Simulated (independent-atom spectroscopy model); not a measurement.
# Microprobe k-ratios of Al₂Pt

Material: Al₂Pt, density 8.013 g/cm³ (from a cell in the Crystallography Open Database). k-ratios are calculated against notional pure-element standards by Monte Carlo with 8000 tracks; absorption is included, secondary fluorescence is not, and H to Be give no line.

Beam 10 keV at normal incidence, take-off angle 52.5°.

```tsv
line	mass share (%)	k-ratio	k / mass fraction	escaping fraction	mean depth (nm)
Al Kα	21.7	0.245	1.13	0.83	120
Pt Mα	78.3	0.675	0.86	0.87	110
```

Run: 0.26 s of CPU time on 1 thread of Intel(R) Xeon(R) Processor @ 2.60GHz (shared host), peak memory 0.87 GiB. The time includes the standards where they had not yet been cached.
